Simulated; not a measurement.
**BeNi3F and its competing phases**

Method: DFT PBE, scalar-relativistic, plane waves, PAW. Settings: cutoff 420 eV, Γ-centred meshes spaced at most about 0.3 Å⁻¹, and about 0.25 Å⁻¹ or finer for metals (2π included), Gaussian smearing. Cells run with spin keep no moment; the others have no spin polarisation.

Formation energies are uncorrected and refer to the elements' standard structures at the same level (F₂ as a molecule).

These are static total energies at zero pressure. No Hubbard U is applied to the 3d shell of Ni.

The competitors are the elements and 6 reference phases of this chemical system (from databases or known types: Be3Ni, BeF2, BeNi, BeNi3, NiF2, NiF3), relaxed at the same level; other known phases may be missing.

The candidate was reached from: Ba3BiN type (Pm-3m).

```xyz
5
Lattice="3.8973 0.0000 0.0000 0.0000 3.8973 0.0000 0.0000 0.0000 3.8973" Properties=species:S:1:pos:R:3 pbc="T T T"
Be    0.0000    0.0000    0.0000
Ni    0.0000    1.9486    1.9486
Ni    1.9486    0.0000    1.9486
Ni    1.9486    1.9486    0.0000
F     1.9486    1.9486    1.9486
```

Question: Where does it stand against these competitors?

Answer: Not stable. Its formation energy is 0.467 eV/atom. The lowest competing mixture at this composition is this:

```csv
phase,space group,source,share of atoms,ΔE_f (eV/atom)
Ni,-,element,0.5000,-0.0004
BeF2,P3_121 (No. 152),Materials Project,0.3000,-3.252
BeNi,Pm-3m (No. 221),Materials Project,0.2000,-0.465
```

The lowest database cell of Ni (-0.0004) lies slightly below the reference, hence the non-zero entry.

The mixture lies at -1.069 eV/atom, and the candidate lies 1.54 eV/atom above it. The candidate matches no cell in the subsets of the Crystallography Open Database and the Materials Project at hand. The margin is far too high for a likely synthesis. It has the antiperovskite type.
